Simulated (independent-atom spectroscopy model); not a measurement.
Model calculation of the refractive index n = 1 − δ + i β from Henke atomic scattering factors, independent atoms; the tables cover 30 eV to 30 keV.

The intended calculation: DyCdCu, density 9.153 g/cm³, photon energy 5414.7 eV.

Problem. This was typed. What does the program do?

```yaml
formula: DyCdCu
density: -9.153   # g/cm3
photon_energy: 5414.7   # eV
```

Solution. It refuses the input: density must be positive. The density has a minus sign. The sound input gives δ = 5.222e-05 and β = 6.494e-06.
